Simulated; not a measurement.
MgSe:
```
CELL_PARAMETERS angstrom
      0.00000     2.96855     2.96855
      2.96855     0.00000     2.96855
      2.96855     2.96855     0.00000
ATOMIC_POSITIONS crystal
  Se 0.75000 0.75000 0.75000
  Mg 0.00000 0.00000 0.00000
```

Relaxed with PBEsol. Special points in fractions of this cell's reciprocal vectors: Γ (0.000, 0.000, 0.000); X (0.500, 0.000, 0.500); U (0.625, 0.250, 0.625); K (0.375, 0.375, 0.750); L (0.500, 0.500, 0.500); W (0.500, 0.250, 0.750).

Question: List the band energies nearest the valence-band maximum at these points for PBEsol (plane waves, PAW).

Answer: In eV from the valence-band maximum; about four levels below and three above (degenerate sets whole), none deeper than 8.9 eV; points with the same levels are listed once.

```
k              below                above
-  -----------------  -------------------
Γ     0.00 0.00 0.00  2.52 7.08 7.08 7.08
X  -2.97 -1.12 -1.12      3.29 4.83 10.63
U  -2.66 -1.97 -0.89       4.19 6.32 9.03
L  -3.25 -0.37 -0.37       4.15 6.88 6.88
W  -2.50 -1.92 -1.43       5.08 7.13 7.46
```

Space group F-43m (zinc blende). The cell is a constructed one: a structure type filled with these elements; the Crystallography Open Database copy checked does not list it. COD files the formula under space group No. 225, so this cell is another polymorph or a model. Its standing as an ambient phase is unchecked. The PBEsol relaxation kept the symmetry of its start; its stability against distortions is not shown here. Spin–orbit coupling is left out wherever it is not named.

Potentials: the later of the program's two PAW sets.
